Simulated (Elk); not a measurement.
# Compton profiles of VAu (R-3m)

```
V Au
1.0
     1.41040    0.81430    4.61109
    -1.41040    0.81430    4.61109
     0.00000   -1.62859    4.61109
V Au
1 1
Direct
  0.50000 0.50000 0.50000
  0.00000 0.00000 0.00000
```

The conventional cell has a = 2.821 Å, b = 2.821 Å, c = 13.833 Å, α = 90.00°, β = 90.00°, γ = 120.00°. Around V (atom 1) lie 6 V at 2.82 Å and 6 Au at 2.82 Å. Au (atom 2) has 6 Au at 2.82 Å and 6 V at 2.82 Å as nearest neighbours.

Unless marked otherwise, the numbers come from PBEsol, all-electron APW+lo in Elk 11.2.3 with local patches, scalar-relativistic. k mesh 12×12×12, Fermi-Dirac smearing of 0.054 eV, RKmax 7.5. Cell and positions are as listed in the database, not relaxed. The structure is one entry of a database and needn't be the stable phase.

The momentum density of the 44 electrons in bands (cores left out) is summed up to 8 bohr⁻¹ and integrated over planes: J(p) = ∬ ρ(p) d²p⊥, in electrons a cell per bohr⁻¹, impulse approximation, no correlation correction.

What are the directional profiles (Cartesian directions)?

| p (bohr⁻¹) | J[x] | J[y] | J[z] |
| --- | --- | --- | --- |
| 0.00 | 10.744 | 10.774 | 10.582 |
| 0.25 | 10.359 | 10.343 | 10.408 |
| 0.50 | 9.318 | 9.371 | 9.588 |
| 0.75 | 8.135 | 8.100 | 8.288 |
| 1.00 | 6.929 | 6.926 | 6.906 |
| 1.25 | 5.675 | 5.736 | 5.688 |
| 1.50 | 4.628 | 4.523 | 4.503 |
| 1.75 | 3.569 | 3.577 | 3.474 |
| 2.00 | 2.724 | 2.759 | 2.731 |
| 2.25 | 2.131 | 2.155 | 2.128 |
| 2.50 | 1.714 | 1.709 | 1.675 |
| 2.75 | 1.385 | 1.349 | 1.331 |
| 3.00 | 1.110 | 1.105 | 1.093 |
| 3.25 | 0.927 | 0.936 | 0.926 |
| 3.50 | 0.813 | 0.823 | 0.818 |
| 3.75 | 0.748 | 0.745 | 0.739 |
| 4.00 | 0.683 | 0.680 | 0.678 |

How many electrons have |p| along the first direction under 4 bohr⁻¹?

Twice the area under J[x] is 32.94 (the cutoff trims the planes, and the coarse grid in p adds an error of a per cent or so) of 44; the rest lies at higher momentum, in the tails that orthogonality to the cores and any tightly bound shells give, or beyond the cutoff.

Caveats: no spin-orbit coupling on heavy atoms; this read-out of Elk was held against a second program or published values on a few crystals only; momentum cutoff trims the tails of tight shells; anisotropy of a metal carries mesh noise.

Run time: the Elk run behind this (2 atoms in its input, one SCF iteration) took 8.3 min on one thread of Arm Neoverse N1. Launch command: `OMP_NUM_THREADS=1 elk`. The host was shared with other jobs, which can slow a run.
